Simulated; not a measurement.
With r²SCAN (plane waves, PAW), HfO2 in the fluorite structure (Fm-3m) relaxes to a = 5.059 Å. Hf has 8 nearest neighbours from 2.19 Å (cubic); O has 4 nearest neighbours from 2.19 Å (tetrahedral). Against the elements it lies at -3.69 eV/atom, with no fitted shifts.

The Kohn–Sham gap is 4.30 eV (direct). The valence maximum lies at X and the conduction minimum at X (3 equivalent valleys). The screened hybrid HSE06 puts the gap at 5.41 eV. Gap from r²SCAN with spin–orbit coupling: 4.30 eV. Electrons at the band edge weigh 0.76, 0.76, 1.2 mₑ (principal values). The hole mass is 0.28, 2.9, 2.9 mₑ (principal values).

An equation-of-state fit gives a bulk modulus of 271 GPa. The relaxed-ion elastic constants in GPa are C11 = 599, C12 = 107, C44 = 74.0. The elastic constants imply a Debye temperature near 508 K. Perturbation theory gives ε∞ = 4.91. Letting the ions move raises it to ε0 = 35.0. Born charges are Hf +5.51, O -2.75 e. The phonon dispersion is unstable, down to 180i cm⁻¹. Without the LO–TO term the highest mode at Γ lies at 593 cm⁻¹. Bader charges are Hf +2.77, O -1.39 e.

This is a known high-temperature phase of the composition, computed here at zero pressure and temperature. The cell was relaxed with r²SCAN under the symmetry of its start. The run is not spin-polarised. The references are the lowest solids computed at this level, not always the standard phases (solids in place of the gases). Scalar-relativistic: spin–orbit coupling is off unless named, which matters more the heavier the elements.

Potentials: the earlier of the program's two PAW sets. The files were generated under PBE; for other functionals the program regenerates the frozen cores, and for LDA and PBEsol the local potential too.
